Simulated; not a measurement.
Relaxed candidate structures of BAs:

**A**
```xyz
2
Lattice="0.0000 2.3839 2.3839 2.3839 0.0000 2.3839 2.3839 2.3839 0.0000" Properties=species:S:1:pos:R:3 pbc="T T T"
B      1.1920     1.1920     1.1920
As     0.0000     0.0000     0.0000
```

**B**
```xyz
2
Lattice="2.8976 0.0000 0.0000 0.0000 2.8976 0.0000 0.0000 0.0000 2.8976" Properties=species:S:1:pos:R:3 pbc="T T T"
B      0.0000     0.0000     0.0000
As     1.4488     1.4488     1.4488
```

**C**
```
CELL_PARAMETERS angstrom
      2.50124     0.00000     0.00000
      0.00000     2.50124     0.00000
      0.00000     0.00000     4.31056
ATOMIC_POSITIONS crystal
  As 0.50000 0.50000 0.50000
  B  0.50000 0.50000 0.00000
```

**D**
```
CELL_PARAMETERS angstrom
     -1.52088     1.52088     2.70550
      1.52088    -1.52088     2.70550
      1.52088     1.52088    -2.70550
ATOMIC_POSITIONS crystal
  B  0.44230 0.44230 0.00000
  As 0.06094 0.06094 0.00000
```

**E**
```
BAs
1.0
    3.15007     0.00000     0.00000
   -1.57503     2.72804     0.00000
    0.00000     0.00000     5.64928
As B
2 2
Direct
  0.00000   0.00000   0.50000
  0.00000   0.00000   0.00000
  0.66667   0.33333   0.75000
  0.33333   0.66667   0.25000
```

Q: Order them by energy per atom (lowest first) at the level PBEsol (plane waves to 420 eV, PAW, scalar-relativistic).

A: A (reference), D (+0.64 eV/atom), E (+0.96 eV/atom), C (+1.32 eV/atom), B (+1.48 eV/atom)

Q: Which candidates are metallic at this level, and what gaps do the others have?

A: No gap: B, C, D, E. A: 1.08 eV (no spin-orbit coupling).

 4 generated cells of layers, chains or molecules, poorly bound without dispersion, are left out. Each run could gain symmetry but not lose that of its start, so entries can be saddle points. From databases, or of a type measured for this composition: F-43m, cF8, zinc blende type; the others are generated cells (placed on structure types, drawn at random, substituted or restacked) that were not matched to a known phase here. Static energies at zero pressure. No spin polarisation in the result.
